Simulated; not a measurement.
A relaxation computed with an electronic-structure code, from input to last step.

```yaml
crystal:
  lattice:
    - [3.3950383057, 0.0, 0.0]
    - [-1.6975191529, 2.9401894196, 0.0]
    - [0.0, 0.0, 6.8451513214]
  atoms:
    - { symbol: Ta, position: [0.0, 0.0, 0.0124564721] }
    - { symbol: Se, position: [0.6666666667, 0.3333333333, 0.7534356923] }
    - { symbol: S, position: [0.3333333333, 0.6666666667, 0.248233542] }
    - { symbol: Mg, position: [0.0, 0.0, 0.486984436] }
basis:
  ecutwfc: 420
kpoints:
  mp_grid: { grid: [12, 12, 6] }
hamiltonian:
  xc: pbe
  dispersion: d3bj
scf:
  occupations: { method: gaussian, width: 0.1 }
output:
  forces: true
  stress: true
  eigenvalues: true
relax:
  adjacent_minimum: "off"
  f_tol: 0.025
  max_steps: 70
  cell: { stress_tol: 0.12 }
```

```bash
dft run input.yaml --threads 2 --pin off --max-ram 5120MiB --backend cpu --events-out ev --progress --plain --runs-dir out
```

Theory: DFT PBE+D3(BJ), scalar-relativistic, plane waves, PAW.

Of 4 frames 3 are shown, positions in Å and forces in eV/Å; the SCF threshold varies from step to step. Steps run on the plane waves of an earlier cell, with a Pulay correction in the pressure. The basis is chosen afresh for the last frame, the zero of the energies, and at times for earlier ones too; energy and pressure step there, also at an unchanged geometry.

```xyz
4
Lattice="3.3950 0.0000 0.0000 -1.6975 2.9402 0.0000 0.0000 0.0000 6.8452" Properties=species:S:1:pos:R:3:forces:R:3 pbc="T T T" step=1 free_energy_over_end_meV_per_atom=0.06 pressure_GPa=0.02
Ta    0.0000    0.0000    0.0853    0.0000    0.0000    0.0410
Se    1.6975    0.9801    5.1574    0.0000    0.0000   -0.0558
S     0.0000    1.9601    1.6992    0.0000    0.0000    0.0265
Mg    0.0000    0.0000    3.3335    0.0000    0.0000   -0.0117
4
Lattice="3.3958 0.0000 0.0000 -1.6979 2.9408 0.0000 0.0000 0.0000 6.8453" Properties=species:S:1:pos:R:3:forces:R:3 pbc="T T T" step=2 free_energy_over_end_meV_per_atom=0.02 pressure_GPa=-0.16
Ta    0.0000    0.0000    0.0887    0.0000    0.0000   -0.0213
Se    1.6979    0.9803    5.1522    0.0000    0.0000    0.0174
S     0.0000    1.9606    1.7024    0.0000    0.0000   -0.0027
Mg    0.0000    0.0000    3.3323    0.0000    0.0000    0.0065
4
Lattice="3.3950 0.0000 0.0000 -1.6975 2.9402 0.0000 0.0000 0.0000 6.8381" Properties=species:S:1:pos:R:3:forces:R:3 pbc="T T T" step=4 free_energy_over_end_meV_per_atom=0.00 pressure_GPa=0.03
Ta    0.0000    0.0000    0.0873    0.0000    0.0000    0.0016
Se    1.6975    0.9801    5.1462    0.0000    0.0000    0.0057
S     0.0000    1.9601    1.7008    0.0000    0.0000    0.0011
Mg    0.0000    0.0000    3.3305    0.0000    0.0000   -0.0084
```

It took 15 s on 2 threads of Intel(R) Xeon(R) 6975P-C (Granite Rapids), with other jobs on the host, peak memory 0.53 GiB.

Spin–orbit coupling is left out, which can shift energies with elements as heavy as these. Spin polarisation was left out, and a magnetic state may lie lower.